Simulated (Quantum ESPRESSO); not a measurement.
# Band energies of SnF4

```xyz
5
Lattice="-2.0392 2.0392 3.8847 2.0392 -2.0392 3.8847 2.0392 2.0392 -3.8847" Properties=species:S:1:pos:R:3 pbc="T T T"
F      0.0000     0.0000     5.8706
F      0.0000     0.0000     1.8987
F      0.0000     2.0392     0.0000
F      2.0392     0.0000     0.0000
Sn     0.0000     0.0000     0.0000
```

LDA (Quantum ESPRESSO, PseudoDojo norm-conserving, 84 Ry, no spin-orbit coupling); path ΓXYSΓZS1NPY1Z,XP; energies in eV from the valence-band maximum.

| k (1/Å) | point | band 17 | band 18 | band 19 | band 20 | band 21 | band 22 | band 23 | band 24 |
|---|---|---|---|---|---|---|---|---|---|
| 0.00 | Γ | -1.23 | -1.23 | -1.13 | -0.19 | -0.19 | 3.06 | 11.47 | 12.33 |
| 0.44 |  | -1.29 | -0.87 | -0.84 | -0.83 | -0.19 | 4.21 | 10.98 | 11.30 |
| 0.87 |  | -1.41 | -1.09 | -0.56 | -0.22 | -0.13 | 6.59 | 8.83 | 9.77 |
| 1.09 | X | -1.32 | -0.99 | -0.52 | -0.24 | 0.00 | 7.38 | 8.44 | 9.08 |
| 1.09 | Y | -1.27 | -1.19 | -0.50 | -0.37 | -0.03 | 6.35 | 9.50 | 9.71 |
| 1.46 |  | -1.36 | -1.10 | -0.66 | -0.48 | -0.17 | 5.48 | 9.77 | 10.83 |
| 1.65 | S | -1.36 | -1.02 | -0.77 | -0.48 | -0.21 | 5.37 | 9.81 | 10.85 |
| 2.04 |  | -1.39 | -0.90 | -0.84 | -0.52 | -0.48 | 5.00 | 9.82 | 11.92 |
| 2.43 |  | -1.19 | -1.16 | -1.08 | -0.32 | -0.23 | 3.33 | 11.45 | 12.20 |
| 2.63 | Γ | -1.23 | -1.23 | -1.13 | -0.19 | -0.19 | 3.06 | 11.47 | 12.33 |
| 2.83 |  | -1.32 | -1.18 | -1.18 | -0.19 | -0.19 | 3.28 | 11.09 | 12.40 |
| 3.24 |  | -1.82 | -0.99 | -0.99 | -0.15 | -0.15 | 4.11 | 10.25 | 12.74 |
| 3.44 | Z | -1.79 | -0.96 | -0.96 | -0.15 | -0.15 | 4.23 | 10.22 | 12.57 |
| 3.62 |  | -1.80 | -0.97 | -0.94 | -0.19 | -0.15 | 4.37 | 10.29 | 11.88 |
| 4.00 | S1 | -1.36 | -1.02 | -0.77 | -0.48 | -0.21 | 5.37 | 9.81 | 10.85 |
| 4.23 |  | -1.31 | -0.91 | -0.73 | -0.56 | -0.32 | 5.60 | 9.32 | 11.27 |
| 4.45 | N | -1.33 | -0.73 | -0.73 | -0.59 | -0.48 | 5.67 | 9.12 | 11.59 |
| 4.61 |  | -1.36 | -0.78 | -0.76 | -0.50 | -0.41 | 5.75 | 9.09 | 11.51 |
| 4.92 |  | -1.40 | -0.91 | -0.86 | -0.22 | -0.18 | 6.42 | 8.90 | 10.16 |
| 5.22 | P | -1.22 | -1.01 | -1.01 | -0.09 | -0.09 | 7.38 | 8.76 | 8.76 |
| 5.56 |  | -1.28 | -1.14 | -0.57 | -0.27 | -0.02 | 6.78 | 9.09 | 9.33 |
| 5.73 | Y1 | -1.27 | -1.19 | -0.50 | -0.37 | -0.03 | 6.35 | 9.50 | 9.71 |
| 5.95 |  | -1.52 | -1.16 | -0.60 | -0.43 | -0.07 | 5.41 | 10.52 | 10.67 |
| 6.18 |  | -1.82 | -1.04 | -0.83 | -0.29 | -0.11 | 4.68 | 10.43 | 11.44 |
| 6.40 |  | -1.79 | -0.97 | -0.95 | -0.16 | -0.14 | 4.28 | 10.24 | 12.26 |
| 6.52 | Z | -1.79 | -0.96 | -0.96 | -0.15 | -0.15 | 4.23 | 10.22 | 12.57 |
| 6.52 | X | -1.32 | -0.99 | -0.52 | -0.24 | 0.00 | 7.38 | 8.44 | 9.08 |
| 6.92 | P | -1.22 | -1.01 | -1.01 | -0.09 | -0.09 | 7.38 | 8.76 | 8.76 |

The LDA gap is indirect, 3.06 eV, from X to Γ; the smallest direct gap is 3.25 eV.

Spin-orbit splittings are left out.

Geometry of the Materials Project entry, not relaxed at this level.

The distance between layers or molecules is the database entry's, not relaxed here. Functionals without dispersion can leave it too large, which widens gaps and weakens the response across layers: the numbers belong to this cell.
